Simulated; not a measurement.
With LDA in a plane-wave PAW code, B2O3 in the trigonal phase (P3_121; B on 6c, O on 6c, O on 3a) relaxes to a = 4.289 Å, c = 8.052 Å. B has 3 nearest neighbours from 1.36 Å (trigonal planar); O on 6c has 2 nearest neighbours from 1.37 Å (bent); O on 3a has 2 nearest neighbours from 1.36 Å (bent). Against the elements it lies at -241 kJ/mol of atoms, with no fitted shifts.

The Kohn–Sham gap is 6.37 eV (indirect). Electrons at the band edge weigh 1.3, 1.5, 1.5 mₑ (principal values).

An equation-of-state fit gives a bulk modulus of 49.5 GPa. The relaxed-ion elastic constants in GPa are C11 = 185, C12 = 46.8, C13 = 11.0, C14 = -14.8, C33 = 76.2, C44 = 57.1. The elastic constants imply a Debye temperature near 743 K. Perturbation theory gives ε∞ = 3.01 (xx = yy), 2.94 (zz). Letting the ions move raises it to ε0 = 6.09 (xx = yy), 6.49 (zz). Born charges are B +2.52, O -1.69 to -1.66 e. The phonon dispersion is stable (no imaginary branch). Without the LO–TO term the highest mode at Γ lies at 1473 cm⁻¹.

The workflow started from a Materials Project entry (that database holds measured and hypothetical structures alike); the Crystallography Open Database files this formula in space group No. 152, but the cells were not matched. Whether it is the stable phase at ambient conditions was not checked. The LDA relaxation kept the symmetry of its start. The references are the lowest solids computed at this level, not always the standard phases (solids in place of the gases).

Potentials: the later of the program's two PAW sets.
